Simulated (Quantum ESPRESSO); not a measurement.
**Electric field gradients in H4NF**

```
FH4N
1.0
    4.40767     0.00000     0.00000
   -2.20383     3.81715     0.00000
    0.00000     0.00000     7.13632
H N F
8 2 2
Direct
  0.53787   0.07575   0.92307
  0.46213   0.53788   0.42307
  0.92425   0.46213   0.92307
  0.46213   0.92425   0.42307
  0.53787   0.46213   0.92307
  0.07575   0.53788   0.42307
  0.33333   0.66667   0.22863
  0.66667   0.33333   0.72863
  0.33333   0.66667   0.37471
  0.66667   0.33333   0.87471
  0.33333   0.66667   0.99764
  0.66667   0.33333   0.49764
```
The cell comes from the Materials Project (a computed structure). It is H4NF in P6₃mc; whether this form has been observed was not checked. Stability against distortions was not tested. Forces on the atoms reach 0.28 eV/Å at this level.

Principal values are ordered |Vxx| ≤ |Vyy| ≤ |Vzz|, η = (Vxx − Vyy)/Vzz, and C_Q = eQVzz/h is given by its size. Cores are frozen. Against all-electron runs on small test molecules, this scheme's |Vzz| missed by −3 to +1 % on H.

Quadrupole moments taken as inputs (sizes, barn, from the tables of PySCF and pymatgen): ²H 0.00286, ¹⁴N 0.0204.

What do the calculations give at each independent site (field gradients by the PAW reconstruction of the field gradient on a scalar-relativistic PBE ground state (a modified build of Quantum ESPRESSO, JTH datasets), 30 Ha, k-mesh 6×6×3 through Γ)?


```json
[
 {"site": "H1 (atoms 1, 2, 3, 4, 5, 6)", "site symmetry": "m", "Vzz (a.u.)": "0.248", "η_Q": "0.00", "∣C_Q∣ (MHz)": "0.17 (²H)"},
 {"site": "H2 (atoms 7, 8)", "site symmetry": "3m", "Vzz (a.u.)": "0.247", "η_Q": "0.00", "∣C_Q∣ (MHz)": "0.17 (²H)"},
 {"site": "N (atoms 9, 10)", "site symmetry": "3m", "Vzz (a.u.)": "under 0.02", "η_Q": "–", "∣C_Q∣ (MHz)": "under 0.096 (¹⁴N)"},
 {"site": "F (atoms 11, 12)", "site symmetry": "3m", "Vzz (a.u.)": "under 0.02", "η_Q": "–", "∣C_Q∣ (MHz)": "–"}
]
```
